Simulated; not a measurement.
Eu:
```
CELL_PARAMETERS angstrom
     -2.05239     2.05239     2.05239
      2.05239    -2.05239     2.05239
      2.05239     2.05239    -2.05239
ATOMIC_POSITIONS crystal
  Eu 0.00000 0.00000 0.00000
```
Starting moments (μB, in the order of the atoms Eu): 7.2.

Relaxed with LDA in a plane-wave PAW code. Indices refer to the conventional cell of Im-3m, a = b = c = 4.1048 Å, α = β = γ = 90.00°.

Question: Simulate the powder diffraction pattern (Ag Kα, λ = 0.560885 Å; lines above 1 %) up to 2θ = 30°.

Answer: Simulated powder pattern, Ag Kα, λ = 0.560885 Å (kinematic, ideal powder, no thermal factors, no anomalous dispersion; the 30 strongest lines at most, above 1 %, up to 2θ = 30°):

```tsv
2θ (°)	d (Å)	I/Imax (%)	hkl
11.09	2.903	100	(110)
15.71	2.052	20	(200)
19.27	1.676	46	(211)
22.28	1.451	15	(220)
24.95	1.298	21	(310)
27.38	1.185	5.3	(222)
29.62	1.097	25	(321)
```

The cell was relaxed with LDA under the symmetry of its start. Spin order of the final state: ferromagnetic, chosen from 3 collinear starts compared on coarse meshes (ties went to the first, and starts can fall back to one state), not a proven ground state. Textbook magnetic order: helical. The volume lies over 15 % below that of the usual cell of this phase: another minimum, or an error of the functional. Caveat: open 4f shells can settle in a state that is not the lowest. No Hubbard U is applied. Spin–orbit coupling is left out wherever it is not named.

Potentials: the later of the program's two PAW sets.
